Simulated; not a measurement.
A generated cell of Tl2Au, made by putting Tl in place of Pb in Pb2Au: I4/mcm (No. 140), tI12; a = 7.213 Å, b = 7.213 Å, c = 5.606 Å, α = 90.00°, β = 90.00°, γ = 90.00°; Tl 8h (0.154, 0.346, 0.000); Au 4a (0.000, 0.000, 0.250). Computed with PBEsol (plane waves to 420 eV, PAW, scalar-relativistic). Element references, the lowest calculated here: Au (Fm-3m), Tl (P6₃/mmc).

Total energies (eV/atom, σ → 0; comparable only within this code, potentials and settings):

```json
[
 {"phase": "Tl2Au (I4/mcm)", "E (eV/atom)": "-11866.167"},
 {"phase": "Au (Fm-3m)", "E (eV/atom)": "-13007.100"},
 {"phase": "Tl (P6₃/mmc)", "E (eV/atom)": "-11295.677"}
]
```

Task: What is the formation energy of this I4/mcm form of Tl2Au from the elements?

Result: E_f = -11866.167 − [2 × (-11295.677) + 1 × (-13007.100)] / 3 = -0.02 eV/atom.

A lower structure of this composition may exist.

Static energies, no anion corrections, no zero-point energy. Values are rounded to 0.01 eV/atom. Not shown to be the ambient phase of their composition (a lower form may be missing, and a cell relaxed within its start's symmetry can be a saddle point): Tl2Au (I4/mcm). Spin-orbit coupling is missing from these energies, which matters for elements this heavy. The compounds carry no spin polarisation.
